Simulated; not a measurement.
PbO-type AcS

Method: PBE, scalar-relativistic; no spin polarisation; PAW, 600 eV, 8×8×6 k-mesh, Gaussian smearing of 0.05 eV; PAW files: the program's generated set soft_2.

```
Ac S
1.0
     5.07574    0.00000    0.00000
     0.00000    5.07574    0.00000
     0.00000    0.00000    6.66577
Ac S
2 2
Direct
  0.50000 0.00000 0.21645
  0.00000 0.50000 0.78355
  0.00000 0.00000 0.00000
  0.50000 0.50000 0.00000
```

The cell came from substitution into a structure type; whether the compound takes it is for experiment to say.

Question: Which orbitals carry the states at the Fermi level, and how many states are there?

Answer: Within 0.1 eV of it: Ac 6d 69 %, Ac 7s 17 % (shares among the projected shells). The density of states at the Fermi level is about 4 states/eV per cell, averaged over 0.3 eV.

Density of states (tetrahedra, averaged over 0.4 eV; states/eV per cell of 4 atoms; energy in eV from the Fermi level; projections on Löwdin-orthogonalised atomic orbitals, summed over sites):

| E | total | Ac 6d | Ac 5f | S 3p | Ac 7s | S 3s |
| --- | --- | --- | --- | --- | --- | --- |
| -4.85 | 2.8 | 0.5 | 0.1 | 1.9 | 0.3 | 0.0 |
| -4.45 | 5.0 | 0.9 | 0.2 | 3.3 | 0.3 | 0.0 |
| -4.05 | 8.2 | 1.8 | 0.2 | 5.7 | 0.2 | 0.0 |
| -3.65 | 6.0 | 1.1 | 0.3 | 4.3 | 0.1 | 0.0 |
| -3.25 | 3.7 | 0.4 | 0.2 | 2.8 | 0.1 | 0.0 |
| -2.85 | 3.9 | 0.4 | 0.3 | 3.1 | 0.1 | 0.0 |
| -2.45 | 0.6 | 0.0 | 0.0 | 0.5 | 0.0 | 0.0 |
| -2.05 | 0.0 | 0.0 | 0.0 | 0.0 | 0.0 | 0.0 |
| -1.65 | 0.0 | 0.0 | 0.0 | 0.0 | 0.0 | 0.0 |
| -1.25 | 0.1 | 0.0 | 0.0 | 0.0 | 0.1 | 0.0 |
| -0.85 | 0.5 | 0.0 | 0.0 | 0.1 | 0.3 | 0.0 |
| -0.45 | 1.9 | 0.6 | 0.1 | 0.2 | 0.8 | 0.0 |
| -0.05 | 3.9 | 2.4 | 0.2 | 0.2 | 0.8 | 0.0 |
| 0.35 | 2.4 | 1.8 | 0.2 | 0.1 | 0.1 | 0.0 |
| 0.75 | 2.7 | 2.0 | 0.3 | 0.1 | 0.1 | 0.0 |
| 1.15 | 3.4 | 2.6 | 0.4 | 0.2 | 0.1 | 0.0 |
| 1.55 | 4.4 | 3.2 | 0.6 | 0.2 | 0.1 | 0.0 |
| 1.95 | 6.1 | 4.4 | 0.8 | 0.2 | 0.3 | 0.1 |
| 2.35 | 5.7 | 3.5 | 1.2 | 0.2 | 0.3 | 0.1 |
| 2.75 | 6.8 | 3.4 | 2.0 | 0.2 | 0.4 | 0.1 |
| 3.15 | 9.0 | 3.5 | 3.5 | 0.3 | 0.7 | 0.2 |
| 3.55 | 11.1 | 4.0 | 5.3 | 0.4 | 0.6 | 0.1 |
| 3.95 | 15.8 | 2.8 | 11.2 | 0.3 | 0.8 | 0.1 |
| 4.35 | 21.4 | 2.2 | 16.8 | 0.2 | 0.8 | 0.2 |

A formal count (Ac³⁺, S²⁻) leaves 1 electron a formula unit beyond the anions' closed shells. It goes into the bands above the anion p states, which fits the metal found.

These numbers lack spin–orbit coupling.

The PBE single point behind this (4 atoms in its input) took 3.7 min of wall time on 2 threads (processor not recorded). The program was a development build.
